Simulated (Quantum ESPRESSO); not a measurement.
## Band energies of MoSe2 monolayer

```
MoSe2
1.0
    3.28337     0.00000     0.00000
   -1.64169     2.84348     0.00000
    0.00000     0.00000    16.30000
Se Mo
2 1
Cartesian
  0.00000   1.89566  -1.67503
  0.00000   1.89566   1.67503
  1.64169   0.94783   0.00000
```

PBE (stringent potentials; Quantum ESPRESSO, PseudoDojo norm-conserving, 104 Ry, without SOC); path ΓMKΓ; energies in eV from the valence-band maximum.

```
k (1/Å)  point  band 27  band 28  band 29  band 30  band 31  band 32  band 33  band 34
-------  -----  -------  -------  -------  -------  -------  -------  -------  -------
0.00         Γ    -2.10    -1.94    -1.11    -1.11    -0.36     2.92     2.92     3.15
0.11              -2.07    -2.05    -1.17    -1.05    -0.37     2.80     2.96     2.97
0.22              -2.31    -1.96    -1.33    -0.97    -0.40     2.56     2.57     2.94
0.33              -2.63    -1.80    -1.56    -1.00    -0.48     2.17     2.38     2.73
0.44              -3.00    -1.82    -1.58    -1.17    -0.64     1.90     2.39     2.50
0.55              -3.40    -2.07    -1.40    -1.35    -0.84     1.80     2.29     2.57
0.66              -3.82    -2.30    -1.62    -1.11    -1.00     1.85     2.12     2.84
0.88              -3.85    -2.64    -1.89    -0.93    -0.73     1.97     2.15     3.36
0.99              -3.85    -2.72    -1.95    -0.80    -0.64     1.96     2.30     3.51
1.10         M    -3.86    -2.75    -1.97    -0.74    -0.61     1.96     2.36     3.56
1.21              -3.85    -2.80    -1.96    -1.08    -0.43     1.98     2.38     3.62
1.32              -3.80    -2.91    -1.95    -1.65    -0.32     1.97     2.48     3.45
1.42              -3.75    -3.01    -2.30    -1.97    -0.25     1.89     2.65     3.05
1.64              -3.82    -3.34    -3.03    -2.14    -0.05     1.62     2.58     3.04
1.74         K    -4.02    -3.41    -3.00    -2.19     0.00     1.55     2.54     3.12
1.84              -3.83    -3.39    -3.04    -2.13    -0.06     1.62     2.56     3.04
1.94              -3.58    -3.26    -3.11    -1.98    -0.20     1.76     2.62     2.81
2.04              -3.53    -3.18    -2.93    -1.76    -0.37     1.86     2.53     2.65
2.14              -3.59    -3.21    -2.54    -1.53    -0.52     1.81     2.34     2.62
2.33              -3.64    -3.06    -1.84    -1.12    -0.70     1.58     2.24     2.40
2.43              -3.28    -2.80    -1.63    -0.98    -0.75     1.63     2.25     2.28
2.53              -3.01    -2.39    -1.60    -0.89    -0.68     1.78     2.21     2.35
2.63              -2.75    -1.95    -1.72    -0.86    -0.55     2.00     2.24     2.55
2.72              -2.49    -1.87    -1.58    -0.89    -0.44     2.30     2.38     2.77
2.82              -2.24    -1.99    -1.31    -0.96    -0.39     2.60     2.67     2.97
3.02         Γ    -2.10    -1.94    -1.11    -1.11    -0.36     2.92     2.92     3.15
```

The PBE gap is direct, 1.55 eV at K. The valence-band maximum lies 5.26 eV below the vacuum level.

Spin-orbit splittings are left out.

Geometry relaxed with PBE+D3(BJ).
